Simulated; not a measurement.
Geometry optimisation: input, command and trajectory.

```yaml
crystal:
  lattice:
    - [-1.58655112, 2.5248725499, 2.7003601456]
    - [1.58655112, -2.5248725499, 2.7003601456]
    - [1.58655112, 2.5248725499, -2.7003601456]
  atoms:
    - { symbol: Be, position: [0.7877, 0.5377, 0.25] }
    - { symbol: Be, position: [0.2123, 0.4623, 0.75] }
    - { symbol: B, position: [0.2158, 0.1648, 0.051] }
    - { symbol: B, position: [0.6138, 0.1648, 0.449] }
    - { symbol: B, position: [0.7842, 0.8352, 0.949] }
    - { symbol: B, position: [0.3862, 0.8352, 0.551] }
basis:
  ecutwfc: 420
kpoints:
  mp_grid: { grid: [6, 6, 6] }
hamiltonian:
  xc: pbe
scf:
  occupations: { method: gaussian, width: 0.1 }
  lower_state_search: "off"
output:
  forces: true
  stress: true
  eigenvalues: true
relax:
  adjacent_minimum: "off"
  f_tol: 0.04
  max_steps: 70
  cell: { stress_tol: 0.4 }
```

```bash
dft run input.yaml --threads 1 --pin off --max-ram 2560MiB --backend cpu --events-out ev --progress --plain --runs-dir out
```

These are results of DFT PBE, scalar-relativistic, plane waves, PAW, not measurements.

Of 11 frames 9 are shown, positions in Å and forces in eV/Å; the SCF threshold varies from step to step. Steps run on the plane waves of an earlier cell, with a Pulay correction in the pressure. The basis is chosen afresh for the last frame, the zero of the energies, and at times for earlier ones too; energy and pressure step there, also at an unchanged geometry.

```xyz
6
Lattice="-1.5866 2.5249 2.7004 1.5866 -2.5249 2.7004 1.5866 2.5249 -2.7004" Properties=species:S:1:pos:R:3:forces:R:3 pbc="T T T" step=1 free_energy_over_end_meV_per_atom=242.97 pressure_GPa=-16.42
Be    0.0000    1.2624    2.9040    0.0000    0.0000    0.3355
Be    1.5866    1.2624   -0.2036    0.0000    0.0000   -0.3355
B     0.0000    0.2575    0.8900    0.0000   -0.4558   -0.3988
B     0.0000    2.2673    0.8900    0.0000    0.4558   -0.3988
B     1.5866    2.2673    1.8103    0.0000    0.4558    0.3988
B     1.5866    0.2575    1.8103    0.0000   -0.4558    0.3988
6
Lattice="-1.5240 2.6007 2.6128 1.5240 -2.6007 2.6128 1.5240 2.6007 -2.6128" Properties=species:S:1:pos:R:3:forces:R:3 pbc="T T T" step=2 free_energy_over_end_meV_per_atom=169.96 pressure_GPa=-6.74
Be    0.0000    1.3004    2.8686    0.0000    0.0000    0.0593
Be    1.5240    1.3004   -0.2558    0.0000    0.0000   -0.0593
B     0.0000    0.2801    0.8470    0.0000   -0.8493   -0.0452
B     0.0000    2.3207    0.8470    0.0000    0.8493   -0.0452
B     1.5240    2.3207    1.7658    0.0000    0.8493    0.0452
B     1.5240    0.2801    1.7658    0.0000   -0.8493    0.0452
6
Lattice="-1.4467 2.6695 2.5793 1.4467 -2.6695 2.5793 1.4467 2.6695 -2.5793" Properties=species:S:1:pos:R:3:forces:R:3 pbc="T T T" step=3 free_energy_over_end_meV_per_atom=124.45 pressure_GPa=5.91
Be    0.0000    1.3348    2.8465    0.0000    0.0000   -0.2670
Be    1.4467    1.3348   -0.2672    0.0000    0.0000    0.2670
B     0.0000    0.2417    0.8322    0.0000   -0.8948   -0.0118
B     0.0000    2.4278    0.8322    0.0000    0.8948   -0.0118
B     1.4467    2.4278    1.7471    0.0000    0.8948    0.0118
B     1.4467    0.2417    1.7471    0.0000   -0.8948    0.0118
6
Lattice="-1.4097 2.7905 2.5244 1.4097 -2.7905 2.5244 1.4097 2.7905 -2.5244" Properties=species:S:1:pos:R:3:forces:R:3 pbc="T T T" step=4 free_energy_over_end_meV_per_atom=68.37 pressure_GPa=14.84
Be    0.0000    1.3953    2.7424    0.0000    0.0000   -0.4282
Be    1.4097    1.3953   -0.2180    0.0000    0.0000    0.4282
B     0.0000    0.1280    0.8075    0.0000   -0.4628    0.7120
B     0.0000    2.6625    0.8075    0.0000    0.4628    0.7120
B     1.4097    2.6625    1.7169    0.0000    0.4628   -0.7120
B     1.4097    0.1280    1.7169    0.0000   -0.4628   -0.7120
6
Lattice="-1.4268 2.8623 2.5405 1.4268 -2.8623 2.5405 1.4268 2.8623 -2.5405" Properties=species:S:1:pos:R:3:forces:R:3 pbc="T T T" step=5 free_energy_over_end_meV_per_atom=17.53 pressure_GPa=7.71
Be    0.0000    1.4312    2.6688    0.0000    0.0000   -0.3146
Be    1.4268    1.4312   -0.1283    0.0000    0.0000    0.3146
B     0.0000   -0.0073    0.8264    0.0000    0.1521    0.3452
B     0.0000    2.8696    0.8264    0.0000   -0.1521    0.3452
B     1.4268    2.8696    1.7142    0.0000   -0.1521   -0.3452
B     1.4268   -0.0073    1.7142    0.0000    0.1521   -0.3452
6
Lattice="-1.4600 2.8903 2.5305 1.4600 -2.8903 2.5305 1.4600 2.8903 -2.5305" Properties=species:S:1:pos:R:3:forces:R:3 pbc="T T T" step=7 free_energy_over_end_meV_per_atom=1.93 pressure_GPa=0.50
Be    0.0000    1.4451    2.5319    0.0000    0.0000   -0.0027
Be    1.4600    1.4451   -0.0014    0.0000    0.0000    0.0027
B     0.0000    0.0003    0.8436    0.0000   -0.0012    0.0267
B     0.0000    2.8899    0.8436    0.0000    0.0012    0.0267
B     1.4600    2.8899    1.6869    0.0000    0.0012   -0.0267
B     1.4600    0.0003    1.6869    0.0000   -0.0012   -0.0267
6
Lattice="-1.4642 2.8857 2.5301 1.4642 -2.8857 2.5301 1.4642 2.8857 -2.5301" Properties=species:S:1:pos:R:3:forces:R:3 pbc="T T T" step=8 free_energy_over_end_meV_per_atom=1.83 pressure_GPa=0.01
Be    0.0000    1.4429    2.5303    0.0000    0.0000   -0.0004
Be    1.4642    1.4429   -0.0002    0.0000    0.0000    0.0004
B     0.0000    0.0000    0.8463    0.0000    0.0002   -0.0217
B     0.0000    2.8857    0.8463    0.0000   -0.0002   -0.0217
B     1.4642    2.8857    1.6838    0.0000   -0.0002    0.0217
B     1.4642    0.0000    1.6838    0.0000    0.0002    0.0217
6
Lattice="-1.4642 2.8857 2.5301 1.4642 -2.8857 2.5301 1.4642 2.8857 -2.5301" Properties=species:S:1:pos:R:3:forces:R:3 pbc="T T T" step=9 free_energy_over_end_meV_per_atom=0.07 pressure_GPa=0.22
Be    0.0000    1.4429    2.5303    0.0000    0.0000   -0.0004
Be    1.4642    1.4429   -0.0002    0.0000    0.0000    0.0004
B     0.0000    0.0000    0.8463    0.0000    0.0002   -0.0219
B     0.0000    2.8857    0.8463    0.0000   -0.0002   -0.0219
B     1.4642    2.8857    1.6838    0.0000   -0.0002    0.0219
B     1.4642    0.0000    1.6838    0.0000    0.0002    0.0219
6
Lattice="-1.4636 2.8974 2.5282 1.4636 -2.8974 2.5282 1.4636 2.8974 -2.5282" Properties=species:S:1:pos:R:3:forces:R:3 pbc="T T T" step=11 free_energy_over_end_meV_per_atom=0.00 pressure_GPa=0.05
Be    0.0000    1.4487    2.5282    0.0000    0.0000    0.0000
Be    1.4636    1.4487    0.0000    0.0000    0.0000    0.0000
B     0.0000    0.0000    0.8446    0.0000   -0.0002    0.0081
B     0.0000    2.8974    0.8446    0.0000    0.0002    0.0081
B     1.4636    2.8974    1.6836    0.0000    0.0002   -0.0081
B     1.4636    0.0000    1.6836    0.0000   -0.0002   -0.0081
```

The start puts this composition into another compound's structure type, which needn't suit it. At the end the space group is P6/mmm (tolerance 0.05 Å).

Time: 24 s on 1 thread of Arm Neoverse V1, with other jobs on the host, peak memory 0.32 GiB.

The k mesh is coarse.